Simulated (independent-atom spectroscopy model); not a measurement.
**X-ray reflectivity of HfN / Si**

Calculated: specular X-ray reflectivity by Parratt recursion with Névot-Croce roughness and Henke factors; no beam divergence or background; θ is the grazing angle of incidence, not 2θ. Photon energy 8047.8 eV; layers from the top.

| layer | density (g/cm³) | thickness (nm) | roughness of its top (nm) |
| --- | --- | --- | --- |
| HfN | 11.95 | 6.11 | 0.61 |
| Si | 2.33 | substrate | 0.97 |

```tsv
θ (°)	log₁₀ R
0.1	-0.02
0.15	-0.03
0.2	-0.04
0.25	-0.09
0.3	-0.16
0.35	-0.24
0.4	-0.35
0.45	-0.50
0.5	-0.68
0.55	-0.89
0.6	-1.16
0.65	-1.47
0.7	-1.83
0.75	-2.27
0.8	-2.75
0.85	-3.04
0.9	-2.97
0.95	-2.85
1	-2.79
1.05	-2.80
1.1	-2.86
1.15	-2.96
1.2	-3.09
1.25	-3.26
1.3	-3.46
1.35	-3.67
1.4	-3.89
1.45	-4.08
1.5	-4.22
1.55	-4.30
1.6	-4.34
1.65	-4.37
1.7	-4.42
1.75	-4.49
1.8	-4.58
1.85	-4.69
1.9	-4.81
1.95	-4.94
2	-5.08
2.05	-5.22
2.1	-5.35
2.15	-5.48
2.2	-5.59
2.25	-5.70
2.3	-5.80
2.35	-5.90
2.4	-6.00
2.45	-6.11
2.5	-6.22
2.55	-6.34
```

The reflectivity stays below one half from 0.4° on. Away from its ends the grid shows 1 minimum deeper than 0.02 in log₁₀ R, and log₁₀ R is -6.3 at 2.55°.
